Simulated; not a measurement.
TiCo:
```
CELL_PARAMETERS angstrom
      2.98560     0.00000     0.00000
      0.00000     2.98560     0.00000
      0.00000     0.00000     2.98560
ATOMIC_POSITIONS crystal
  Ti 0.00000 0.00000 0.00000
  Co 0.50000 0.50000 0.50000
```
The run started spin-polarised and ended ferromagnetic.

Relaxed with PBE.

Problem. Map the electron localisation function on the plane through (0.000, 0.000, 0.000) spanned by u = [1, 0, 0] and v = [0, 1, 1] in lattice vectors, from the unnamed program at the PBE level (PAW).

Solution. x is the fraction of u, y of v (the angle between them is 90°; rows are the nearest grid lines); atoms in the plane: Ti at (0.00, 0.00), Co at (0.50, 0.50).
```
|00464101210146400|
|02564101210146520|
|55652112321125655|
|66531123332113566|
|33211233333211233|
|11112222222221111|
|11222221112222211|
|33322222222222333|
|44321235653212344|
|44211368986311244|
|43211489998411234|
|43211489998411234|
|44211368986311244|
|44321235653212344|
|33322222222222333|
|11222221112222211|
|11112222222221111|
|33211233333211233|
|66531123332113566|
|55652112321125655|
|02564101210146520|
|00464101210146400|
```
Scale: ten equal steps from 0.007 (start of '0') to 0.983 (end of '9'), in the order '0123456789'; x runs from 0.000 to 1.00, y from 0.000 (bottom) to 1.00 (top).

The density is the valence pseudo-density with augmentation charge, so density and ELF within about 1 Å of a nucleus are not all-electron values.

Space group Pm-3m (CsCl type). Symmetry was held in the PBE relaxation. Spin order of the final state: ferromagnetic, chosen from 3 collinear starts compared on coarse meshes (ties went to the first, and starts can fall back to one state), not a proven ground state.

Potentials: the later of the program's two PAW sets.
